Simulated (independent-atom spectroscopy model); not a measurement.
**X-ray reflectivity of Ni / LiNbO₃ / Hf / Si**

Calculated: specular X-ray reflectivity by Parratt recursion with Névot-Croce roughness and Henke factors; no beam divergence or background; θ is the grazing angle of incidence, not 2θ. Photon energy 8047.8 eV; layers from the top.

```tsv
layer	density (g/cm³)	thickness (nm)	roughness of its top (nm)
Ni	8.55	3.35	0.83
LiNbO₃	4.31	49.6	0.76
Hf	13.21	6.47	0.61
Si	2.33	substrate	0.8
```

(θ (°), log₁₀ R): (0.070, 0.00), (0.090, -0.01), (0.110, -0.01), (0.130, -0.01), (0.150, -0.01), (0.170, -0.01), (0.190, -0.02), (0.210, -0.02), (0.230, -0.02), (0.250, -0.03), (0.270, -0.05), (0.290, -0.13), (0.310, -0.20), (0.330, -0.82), (0.350, -0.27), (0.370, -2.12), (0.390, -0.31), (0.410, -0.64), (0.430, -0.82), (0.450, -0.42), (0.470, -0.90), (0.490, -1.02), (0.510, -0.58), (0.530, -0.96), (0.550, -1.68), (0.570, -0.85), (0.590, -1.01), (0.610, -2.69), (0.630, -1.34), (0.650, -1.19), (0.670, -1.84), (0.690, -2.34), (0.710, -1.59), (0.730, -1.77), (0.750, -2.53), (0.770, -2.24), (0.790, -2.12), (0.810, -2.32), (0.830, -2.35), (0.850, -2.55), (0.870, -2.89), (0.890, -2.40), (0.910, -2.34), (0.930, -3.04), (0.950, -3.13), (0.970, -2.40), (0.990, -2.48), (1.010, -3.45), (1.030, -2.96), (1.050, -2.51)

The reflectivity stays below one half from 0.37° on. Away from its ends the grid shows 11 minima deeper than 0.02 in log₁₀ R, and log₁₀ R is -2.5 at 1.05°. Above the critical angle this step would barely resolve the fastest fringes.
